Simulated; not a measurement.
FeBiO3:
```yaml
crystal:
  lattice:
    - [2.77191, 1.60036, 4.54887]
    - [-2.77191, 1.60036, 4.54887]
    - [0.00000, -3.20073, 4.54887]
  atoms:
    - { symbol: Bi, position: [0.99766, 0.99766, 0.99766] }
    - { symbol: Bi, position: [0.49766, 0.49766, 0.49766] }
    - { symbol: Fe, position: [0.22440, 0.22440, 0.22440] }
    - { symbol: Fe, position: [0.72440, 0.72440, 0.72440] }
    - { symbol: O, position: [0.39068, 0.53522, 0.93716] }
    - { symbol: O, position: [0.93716, 0.39068, 0.53522] }
    - { symbol: O, position: [0.53522, 0.93716, 0.39068] }
    - { symbol: O, position: [0.43715, 0.03522, 0.89067] }
    - { symbol: O, position: [0.03522, 0.89067, 0.43715] }
    - { symbol: O, position: [0.89067, 0.43715, 0.03522] }
```
The run is spin-polarised; directions of the spins, atom by atom: 0 0 ↓ ↑ 0 0 0 0 0 0.

x, y and z are the axes in which the lattice vectors are written.

Problem. Give the high-frequency dielectric tensor and the Born effective charge tensors of the independent atoms from DFPT, DFT-PBEsol with PAW potentials.

Solution. 
ε∞:
```
14.5  0.00  0.00
0.00  14.5  0.00
0.00  0.00  11.9
```
Z* of atom 1 (Bi), rows: field, columns: displacement, in e:
```
 5.10   0.03   0.00
-0.03   5.10   0.00
 0.00   0.00   4.30
```
Z* of atom 3 (Fe), rows: field, columns: displacement, in e:
```
 4.55  -0.29   0.00
 0.29   4.55   0.00
 0.00   0.00   3.41
```
Z* of atom 5 (O), rows: field, columns: displacement, in e:
```
-2.76  -0.26   0.57
 0.00  -3.67  -0.16
 0.66  -0.22  -2.57
```

Space group R3c. Symmetry was held in the PBEsol relaxation, as lowered by the spin order. The final state is antiferromagnetic, chosen from 2 collinear starts compared on coarse meshes (ties went to the first, and starts can fall back to one state), not a proven ground state. Textbook magnetic order: antiferromagnetic. No Hubbard U is applied. Spin–orbit coupling is left out wherever it is not named.

Potentials: the later of the program's two PAW sets.
